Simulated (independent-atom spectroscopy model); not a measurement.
Model calculation of the refractive index n = 1 − δ + i β from Henke atomic scattering factors, independent atoms; the tables cover 30 eV to 30 keV.

The intended calculation: HoHg₃, density 13.734 g/cm³, photon energy 524.9 eV.

Problem. This was typed. What does the program do?

```yaml
formula: Ho3Hg
density: 13.734   # g/cm3
photon_energy: 524.9   # eV
```

Solution. It runs and returns δ = 3.798e-03, β = 2.462e-03. The atom counts were typed in reverse order, Ho₃Hg for HoHg₃. The sound input gives δ = 3.396e-03 and β = 2.981e-03.
